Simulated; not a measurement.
hypothetical C (space group Pm-3n)

```
CELL_PARAMETERS angstrom
      3.87676     0.00000     0.00000
      0.00000     3.87676     0.00000
      0.00000     0.00000     3.87676
ATOMIC_POSITIONS crystal
  C  0.25000 0.00000 0.50000
  C  0.75000 0.00000 0.50000
  C  0.00000 0.50000 0.25000
  C  0.00000 0.50000 0.75000
  C  0.50000 0.25000 0.00000
  C  0.50000 0.75000 0.00000
  C  0.00000 0.00000 0.00000
  C  0.50000 0.50000 0.50000
```

This relaxed cell (volume V₀) is scaled evenly in all directions, its shape held. Symmetry pins the atoms to their sites.

All values below come from PBE (plane waves to 420 eV, PAW, scalar-relativistic). k mesh 12×12×12 (Γ-centred), Fermi-Dirac smearing 0.05 eV. E stands for the smeared free energy. C was placed on the given prototype; in this space group it isn't among the measured cells at hand, so it is a hypothetical phase, unless it forms under other conditions; the measured ambient cells at hand have space group No. 194 or 225 or 227. C was relaxed with its symmetry unable to fall. ΔE is measured from the relaxed starting cell. The last digit holds for this mesh only.

```json
[
 {"V (Å³/atom)": "6.846", "ΔE (meV/atom)": "13.5"},
 {"V (Å³/atom)": "6.933", "ΔE (meV/atom)": "8.4"},
 {"V (Å³/atom)": "7.021", "ΔE (meV/atom)": "4.6"},
 {"V (Å³/atom)": "7.108", "ΔE (meV/atom)": "2.0"},
 {"V (Å³/atom)": "7.196", "ΔE (meV/atom)": "0.5"},
 {"V (Å³/atom)": "7.283", "ΔE (meV/atom)": "0.0"},
 {"V (Å³/atom)": "7.370", "ΔE (meV/atom)": "0.5"},
 {"V (Å³/atom)": "7.458", "ΔE (meV/atom)": "1.9"},
 {"V (Å³/atom)": "7.545", "ΔE (meV/atom)": "4.1"},
 {"V (Å³/atom)": "7.633", "ΔE (meV/atom)": "7.2"},
 {"V (Å³/atom)": "7.720", "ΔE (meV/atom)": "11.1"}
]
```

Q: What is the fitted pressure derivative B₀′?

A: 3.8.

Q: What bulk modulus B₀ follows from a third-order Birch-Murnaghan fit?

A: 149 GPa.

(A scan under strain: stresses follow from slopes of the energy per volume, elastic moduli from its curvatures.)
